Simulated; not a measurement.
BaTiO$_{3}$, first-principles data

BaTiO3:
```yaml
crystal:
  lattice:
    - [0.00000, 2.82906, -2.83947]
    - [0.00000, 2.82906, 2.83947]
    - [3.94977, 0.00000, 0.00000]
  atoms:
    - { symbol: Ba, position: [0.99625, 0.00375, 0.00000] }
    - { symbol: Ti, position: [0.48346, 0.51654, 0.50000] }
    - { symbol: O, position: [0.50971, 0.98135, 0.50000] }
    - { symbol: O, position: [0.01865, 0.49029, 0.50000] }
    - { symbol: O, position: [0.51204, 0.48796, 0.00000] }
```

Space group Amm2 (No. 38); conventional cell a = 3.950 Å, b = 5.658 Å, c = 5.679 Å, α = β = γ = 90.00°.

Method: the unnamed program at the PBEsol level (PAW). Structure relaxed to zero pressure with the same functional. Other levels are named where they apply.

**Cell and energy**

```yaml
volume_per_atom: 12.69 Å³
density: 6.10 g/cm³
Formation energy from the elements (no fitted shifts): -3.18 eV/atom
```

**Electronic structure**

```yaml
band_gap: 2.15 eV (indirect)
valence_band_maximum: at T (k = 0.500, 0.500, 0.500 in fractions of the reciprocal vectors)
conduction_band_minimum: at Γ
smallest_direct_gap_on_the_standard_path: 2.46 eV
electron_effective_mass: 0.47, 0.76, 1.1 mₑ (principal values)
Electron effective mass with spin–orbit coupling: 0.47, 0.77, 1.1 mₑ (principal values)
HSE06 gap on the PBEsol cell: 3.64 eV
Gap with spin–orbit coupling: 2.15 eV
```

**Mechanics**

```yaml
Bulk modulus (Birch–Murnaghan fit): 123 GPa
Pressure derivative B′: 9.0
```

**Dielectric response**

```yaml
Electronic dielectric constant ε∞ (DFPT): 6.35 (xx), 6.10 (yy), 5.71 (zz)
Born charges (a third of the trace): Ba +2.80, Ti +6.37, O -3.19 to -2.99 e
Largest static χ(2) component: 46 pm/V
```

This is a known low-temperature phase of the composition, computed here at zero pressure and temperature. The cell was relaxed with PBEsol under the symmetry of its start; whether a distortion lowers the energy is not shown. The run is not spin-polarised. The references are the lowest solids computed at this level, not always the standard phases (solids in place of the gases). Spin–orbit coupling is left out wherever it is not named.

Potentials: the earlier of the program's two PAW sets. The files were generated under PBE; for other functionals the program regenerates the frozen cores, and for LDA and PBEsol the local potential too.
